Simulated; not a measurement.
FeBiO₃:
```yaml
crystal:
  lattice:
    - [2.78473, 1.60777, 4.46957]
    - [-2.78473, 1.60777, 4.46957]
    - [0.00000, -3.21553, 4.46957]
  atoms:
    - { symbol: Bi, position: [0.27200, 0.27200, 0.27200] }
    - { symbol: Bi, position: [0.72800, 0.72800, 0.72800] }
    - { symbol: Fe, position: [0.00000, 0.00000, 0.00000] }
    - { symbol: Fe, position: [0.50000, 0.50000, 0.50000] }
    - { symbol: O, position: [0.82686, 0.67083, 0.27438] }
    - { symbol: O, position: [0.27438, 0.82686, 0.67083] }
    - { symbol: O, position: [0.67083, 0.27438, 0.82686] }
    - { symbol: O, position: [0.17314, 0.32917, 0.72562] }
    - { symbol: O, position: [0.72562, 0.17314, 0.32917] }
    - { symbol: O, position: [0.32917, 0.72562, 0.17314] }
```
The run is spin-polarised; directions of the spins, atom by atom: 0 0 ↑ ↓ 0 0 0 0 0 0.

Relaxed with PBEsol. Special points in fractions of this cell's reciprocal vectors: Γ (0.000, 0.000, 0.000); T (0.500, 0.500, 0.500); H2 (0.747, 0.253, 0.500); H0 (0.500, -0.253, 0.253); L (0.500, 0.000, 0.000); S0 (0.376, -0.376, 0.000); S2 (0.624, 0.000, 0.376); F (0.500, 0.000, 0.500).

Task: List the band energies nearest the valence-band maximum at these points for PBEsol in a plane-wave PAW code.

Result: In eV from the valence-band maximum; about four levels below and three above (degenerate sets whole), none deeper than 8.9 eV; points with the same levels are listed once.

```csv
k,below,above
Γ ↑,-1.93 -1.73 -1.21 -1.21,0.43 0.43 0.44
T ↑,-1.74 -1.15 -0.33 -0.33,0.63 0.63 0.69
H2 ↑,-1.78 -1.53 -1.04 -0.69,0.68 0.75 0.78
L ↑,-2.10 -1.43 -0.48 -0.33,0.28 0.54 0.67
S0 ↑,-1.82 -1.58 -0.91 -0.79,0.60 0.70 0.78
F ↑,-2.01 -1.40 -1.20 -1.02,0.60 0.76 0.79
Γ ↓,-1.97 -1.72 -0.99 -0.99,0.35 0.49 0.49
T ↓,-1.66 -0.97 -0.39 -0.39,0.18 0.48 0.48
H2 ↓,-1.66 -1.59 -0.94 -0.58,0.47 0.69 0.78
L ↓,-2.07 -1.51 -0.29 0.00,0.41 0.48 0.66
S0 ↓,-1.68 -1.61 -0.90 -0.62,0.51 0.71 0.78
F ↓,-1.95 -1.41 -1.08 -0.92,0.39 0.62 0.82
```

Space group R-3. The start of the workflow was typed in or built on a structure type; neither database checked (COD, Materials Project) lists it. It is not the phase usual at ambient conditions (space group No. 161). Symmetry was held in the PBEsol relaxation; whether a distortion lowers the energy is not shown. Magnetic state: antiferromagnetic, chosen from 5 collinear starts compared on coarse meshes (ties went to the first, and starts can fall back to one state), not a proven ground state. No Hubbard U is applied. The two Fe sites are inequivalent in R-3, so the spin order keeps this group and the two spin channels differ. Spin–orbit coupling is left out wherever it is not named.

Potentials: the earlier of the program's two PAW sets. The files were generated under PBE; for other functionals the program regenerates the frozen cores, and for LDA and PBEsol the local potential too.
